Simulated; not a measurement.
Input:

Input:
```yaml
crystal:
  lattice:
    - [0.0, 4.4772035521, 4.4772035521]
    - [4.4772035521, 0.0, 4.4772035521]
    - [4.4772035521, 4.4772035521, 0.0]
  atoms:
    - { symbol: Cr, position: [0.0, 0.0, 0.0] }
    - { symbol: Tl, position: [0.25, 0.25, 0.25] }
    - { symbol: Tl, position: [0.75, 0.75, 0.75] }
    - { symbol: Tl, position: [0.5, 0.5, 0.5] }
    - { symbol: F, position: [0.7874076766, 0.2125923234, 0.2125923234] }
    - { symbol: F, position: [0.2125923234, 0.7874076766, 0.7874076766] }
    - { symbol: F, position: [0.2125923234, 0.7874076766, 0.2125923234] }
    - { symbol: F, position: [0.7874076766, 0.2125923234, 0.7874076766] }
    - { symbol: F, position: [0.2125923234, 0.2125923234, 0.7874076766] }
    - { symbol: F, position: [0.7874076766, 0.7874076766, 0.2125923234] }
kpoints:
  mp_grid: { grid: [6, 6, 6] }
  band_path:
    path:
      - [[0.0, 0.0, 0.0], [0.5, 0.0, 0.5], [0.625, 0.25, 0.625]]  # Γ-X-U
      - [[0.375, 0.375, 0.75], [0.0, 0.0, 0.0], [0.5, 0.5, 0.5], [0.5, 0.25, 0.75], [0.5, 0.0, 0.5]]  # K-Γ-L-W-X
      - [VBM, CBM]
    npoints: 18
hamiltonian:
  xc: r2scan
  dispersion: d4
  pseudopotentials: { kind: paw }
magnetization: { spin_polarized: true }
scf:
  n_extra_bands: 21
  convergence: { dr2_threshold: 0.0000000001 }
  occupations: { method: gaussian, width: 0.02 }
checkpoint: { write: static.run }
output:
  forces: true
  stress: true
  eigenvalues: true
  cutoff_correction: 700 eV
  dos:
    e_range: [-15.0, 12.0]
    de: 0.05
    nscf_kmesh: { grid: [8, 8, 8] }
    projected: { site_lists: { cell: [Cr, F, Tl] } }
```

Output (shortened):

```
Pseudopotential: Cr, paw, valence charge 14
Pseudopotential: Tl, paw, valence charge 13
Pseudopotential: F, paw, valence charge 7
Functional definition: r2SCAN
Crystal: 10 atoms, lattice volume = 179.494 Å³
Basis set: ecut = 500 eV, 4573 PW (Γ), exchange–correlation on 192×192×192 points (64 copies of the dense FFT grid, shifted against one another)
Bands: 69, of which v1, the nominal top of the filled ones, is band 48 counted from 1 (47 counted from 0)
Symmetry: 48 space group operations
Space group: Fm-3m (ITA 225), of the structure as read, at distance tolerance 5.6e-5 Å
k-points: 16 of 216
SCF iter   1: F=—  HF=-42637.321226 eV  |F-HF|=—  |Δ(HF+E_count)|=         —  Δρ=8.54e-2 (↑8.54e-2 ↓7.74e-2)  dr2=4.55e1  dr2_τ=2.27e-1  dr2_m=4.83e-1  M=3.000 μB ∫|m|=3.226 μB  β_m=1.00  ethr=3.10e-3  ⟨swp⟩=5.7  Hψ=8504  notcnv=0  defer=211
Mixer restart at iter 1: flushing history
preconditioner: auto → Resta (q_TF=auto, 2.454 Å⁻¹)
spin=Collinear: Resta preconditioning applied to the charge; magnetization (m = ρ↑ − ρ↓) channel mixes plain (no charge-response kernel on spin).
SCF iter   2: F=—  HF=-42622.641794 eV  |F-HF|=—  |Δ(HF+E_count)|=    1.47e1  Δρ=2.90e-2 (↑2.86e-2 ↓2.90e-2)  dr2=9.03e0  dr2_τ=1.24e-1  dr2_m=2.29e-2  M=3.000 μB ∫|m|=3.172 μB  β_m=1.00  ethr=3.10e-3  ⟨swp⟩=3.0  Hψ=4600  notcnv=0  defer=427  κ⁻¹=1.0e0(r=1)
SCF iter   3: F=—  HF=-42620.934345 eV  |F-HF|=—  |Δ(HF+E_count)|=    1.71e0  Δρ=1.38e-2 (↑1.38e-2 ↓1.35e-2)  dr2=1.52e0  dr2_τ=1.31e-2  dr2_m=1.54e-3  M=3.000 μB ∫|m|=3.130 μB  β_m=1.00  ethr=3.10e-3  ⟨swp⟩=3.0  Hψ=4239  notcnv=0  defer=440  κ⁻¹=2.5e-2(r=2)
SCF iter   4: F=—  HF=-42623.177859 eV  |F-HF|=—  |Δ(HF+E_count)|=    2.24e0  Δρ=8.45e-3 (↑8.13e-3 ↓8.45e-3)  dr2=4.59e-1  dr2_τ=4.47e-3  dr2_m=3.70e-3  M=3.000 μB ∫|m|=3.131 μB  β_m=1.00  ethr=1.60e-3  ⟨swp⟩=3.1  Hψ=4278  notcnv=0  defer=435  κ⁻¹=8.7e-3(r=3)
SCF iter   5: F=—  HF=-42624.481061 eV  |F-HF|=—  |Δ(HF+E_count)|=    1.30e0  Δρ=3.55e-3 (↑3.55e-3 ↓3.49e-3)  dr2=5.56e-2  dr2_τ=1.11e-3  dr2_m=1.30e-4  M=3.000 μB ∫|m|=3.137 μB  β_m=1.00  ethr=4.84e-4  ⟨swp⟩=2.2  Hψ=3859  notcnv=0  defer=435  κ⁻¹=7.3e-4(r=4)
SCF iter   6: F=—  HF=-42624.571159 eV  |F-HF|=—  |Δ(HF+E_count)|=         —  Δρ=2.41e-3 (↑2.38e-3 ↓2.41e-3)  dr2=2.41e-2  dr2_τ=5.77e-4  dr2_m=2.34e-5  M=3.000 μB ∫|m|=3.139 μB  β_m=1.00  ethr=5.85e-5  ⟨swp⟩=2.5  Hψ=3338  notcnv=0  defer=439
Mixer restart at iter 6: flushing history
SCF iter   7: F=—  HF=-42624.578825 eV  |F-HF|=—  |Δ(HF+E_count)|=   7.67e-3  Δρ=1.80e-3 (↑1.80e-3 ↓1.80e-3)  dr2=1.54e-2  dr2_τ=2.99e-4  dr2_m=6.02e-6  M=3.000 μB ∫|m|=3.139 μB  β_m=1.00  ethr=2.53e-5  ⟨swp⟩=2.0  Hψ=2347  notcnv=0  defer=439  κ⁻¹=1.0e0(r=1)
SCF iter   8: F=—  HF=-42624.589616 eV  |F-HF|=—  |Δ(HF+E_count)|=   1.08e-2  Δρ=3.18e-4 (↑3.18e-4 ↓2.97e-4)  dr2=8.87e-4  dr2_τ=1.11e-5  dr2_m=3.17e-6  M=3.000 μB ∫|m|=3.140 μB  β_m=1.00  ethr=1.62e-5  ⟨swp⟩=2.1  Hψ=3631  notcnv=0  defer=441  κ⁻¹=7.4e-3(r=2)
SCF iter  20: F=-42624.589835 eV  HF=-42624.589835 eV  |F-HF|=1.46e-11  |Δ(HF+E_count)|=  1.09e-10  Δρ=6.77e-8 (↑6.77e-8 ↓6.71e-8)  dr2=2.54e-11  dr2_τ=4.36e-13  dr2_m=7.04e-14  M=3.000 μB ∫|m|=3.139 μB  ethr=1.00e-12  ⟨swp⟩=11.4  Hψ=11703  notcnv=0
SCF 1 converged in 20 iterations: F = -42624.589835 eV  dr2 = 2.54e-11
Stability not checked (another_mixer)
NSCF: frozen V_eff on 16 k-points
NSCF: frozen V_eff on 16 k-points
NSCF: frozen V_eff on 16 k-points
NSCF: frozen V_eff on 14 k-points
NSCF: frozen V_eff on 10 k-points
NSCF: frozen V_eff on 16 k-points
NSCF: frozen V_eff on 7 k-points
NSCF: frozen V_eff on 3 k-points
NSCF: frozen V_eff on 3 k-points
NSCF: frozen V_eff on 129 k-points
NSCF: frozen V_eff on 29 k-points
SCF converged after 20 iterations
Magnetization: 3.0000 μB (49.0000 up, 46.0000 down)
Absolute magnetization: 3.1456 μB (∫|ρ↑−ρ↓|, with the PAW one-centre terms)
Spin contamination: 0.0102 ħ² per cell (⟨S²⟩ above its minimum at these occupations)
Per-site moments (μB) at R_I (Å): [(2.38810642136554, 0.7852507620174292), (0.002450710767531837, 1.3132069771059094), (0.002450710767531908, 1.3132069771059094), (-0.004213275447660947, 1.0615957032238206), (0.015019583790740629, 0.7852507620174294), …
Free energy (F): -42624.589835 eV
Harris-Foulkes:  -42624.589835 eV  (|F-HF|=1.46e-11)
Internal energy: -42624.589835 eV  (E = F + TS)
E sigma→0 (E₀):  -42624.589835 eV
Estimated correction to a cutoff of 700 eV: -0.043058 eV
Fermi energy:    6.892721 eV
--- Per-component energies (eV) ---
  E_band       = -657.872372
  E_kinetic    = 2583.759576
  E_local      = -9137.037428  (includes V_loc(G=0)·N_el)
  E_nonlocal   = 1473.270322
  E_hartree    = 3588.438278
  E_xc         = -1270.334664
  E_vxc        = -1367.935802  (∫ρ·V_xc dr)
  E_paw        = -32988.111205  (= ΣΔE_a)
  E_vpaw       = -1487.081784  (= ΣTr[D̂ρ^β])
  E_aug_tail   = 0.006895  (compensation charges beyond the density's cutoff)
  E_vtau       = 100.269294  (kinetic-family band-sum trace: ∫τ·v_τ [+ j·A + Jᵃ·Aᵃ] dr)
  E_ewald      = -6876.415822
  E_disp       = -0.824393  (pairwise vdW)
  E_core_change = 2.658606  (= ΣΔE_core)
  E_smearing   =  0.000000  (= −TS)
  E_closure    =  0.000000  (closes the sum)
  Σ components = -42624.589835   (vs F -42624.589835, Δ=0.00e0)
  [band-id]    e_kinetic+e_local+e_nonlocal+2·e_hartree+e_vxc+e_vpaw+e_augmentation_tail+e_vtau = -657.872372   (vs E_band -657.872372, Δ=2.28e-7)
--- Forces (eV/Å), atoms counted from 1 ---
  atom   1  Cr     0.00000000     0.00000000     0.00000000
  atom   2  Tl     0.00000000     0.00000000     0.00000000
  atom   3  Tl     0.00000000     0.00000000     0.00000000
  atom   4  Tl     0.00000000     0.00000000     0.00000000
  atom   5  F      0.00074279     0.00000000     0.00000000
  atom   6  F     -0.00074279     0.00000000     0.00000000
  atom   7  F      0.00000000     0.00074279     0.00000000
  atom   8  F      0.00000000    -0.00074279     0.00000000
  atom   9  F      0.00000000     0.00000000     0.00074279
  atom  10  F      0.00000000     0.00000000    -0.00074279
  max |Σ_I F_I| component: 2.46e-18 eV/Å
--- Stress (GPa, compression-positive) ---
        0.004967       0.000000       0.000000
        0.000000       0.004967       0.000000
        0.000000       0.000000       0.004967
  P = ⅓ Tr σ = 0.0050 GPa (0.050 kbar)
--- Band table (eV; the first three rows and the last of 32) ---
  k-point 0 ↑: bands = ["-69.5172", "-39.7427", "-39.7427", "-39.7427", "-18.5903", "-18.1590", "-18.1590", "-18.1182", "-18.1182", "-18.1182", "-5.3406", "-5.3406", "-5.3062", "-5.3062", "-5.3062", "-5.2964", "-5.2964", "-5.2964", "-5.2720", "-5.2720", …
  k-point 1 ↑: bands = ["-69.5172", "-39.7427", "-39.7427", "-39.7427", "-18.5824", "-18.1597", "-18.1597", "-18.1265", "-18.1174", "-18.1174", "-5.3373", "-5.3373", "-5.3112", "-5.3085", "-5.3085", "-5.2997", "-5.2997", "-5.2978", "-5.2782", "-5.2782", …
  k-point 2 ↑: bands = ["-69.5172", "-39.7427", "-39.7427", "-39.7427", "-18.5658", "-18.1611", "-18.1611", "-18.1441", "-18.1159", "-18.1159", "-5.3289", "-5.3289", "-5.3188", "-5.3138", "-5.3138", "-5.3057", "-5.3057", "-5.3030", "-5.2920", "-5.2920", …
  k-point 15 ↓: bands = ["-65.8752", "-36.0607", "-36.0607", "-36.0607", "-18.5126", "-18.1558", "-18.1292", "-18.0678", "-18.0674", "-18.0656", "-5.3443", "-5.3338", "-5.3244", "-5.3229", "-5.3208", "-5.3172", "-5.3091", "-5.2983", "-5.2914", "-5.2821", …
```

Cost: about 6 core-minutes (a rough figure) on shared cores.

The first step of the workflow began from a Materials Project structure, measured or hypothetical; the Crystallography Open Database copy checked does not list it. Its standing as an ambient phase is unchecked. The cell was relaxed with r²SCAN+D4 under the symmetry of its start; whether a distortion lowers the energy is not shown. The run started spin-polarised, from site moments not shown in the input. Spin order of the final state: ferromagnetic, chosen from 3 collinear starts compared on coarse meshes (ties went to the first, and starts can fall back to one state), not a proven ground state. Other orbital occupations within this spin state were not tried. No Hubbard U is applied. Spin–orbit coupling is left out wherever it is not named.

Potentials: the later of the program's two PAW sets.

The program is a plane-wave DFT code.
